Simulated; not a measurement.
A starting guess for BePt:

```
CELL_PARAMETERS angstrom
      2.65442     0.00000     0.00000
      0.00000     2.65442     0.00000
      0.00000     0.00000     3.47919
ATOMIC_POSITIONS crystal
  Be 0.50000 0.50000 0.50000
  Pt 0.00000 0.00000 0.00000
```

**Question.** What pressure does DFT-r²SCAN with PAW potentials find here?

**Answer.** -6.4 GPa.

**Question.** Cell and atoms are relaxed under the start's symmetry. What changes?

**Answer.** The volume shrinks by 7.3 % and the energy changes by -167 meV/atom; space group P4/mmm. Structure at the end of this first relaxation, on a coarse k-mesh:
```
CELL_PARAMETERS angstrom
      2.77991     0.00000     0.00000
      0.00000     2.77991     0.00000
      0.00000     0.00000     2.94136
ATOMIC_POSITIONS crystal
  Be 0.50000 0.50000 0.50000
  Pt 0.00000 0.00000 0.00000
```

The cell is a constructed one: a structure type filled with these elements; neither database checked (COD, Materials Project) lists it. Whether it is the stable phase at ambient conditions was not checked. The r²SCAN relaxation kept the symmetry of its start; its stability against distortions is not shown here. The run is not spin-polarised. Spin–orbit coupling is left out wherever it is not named.

Potentials: the earlier of the program's two PAW sets. The files were generated under PBE; for other functionals the program regenerates the frozen cores, and for LDA and PBEsol the local potential too.
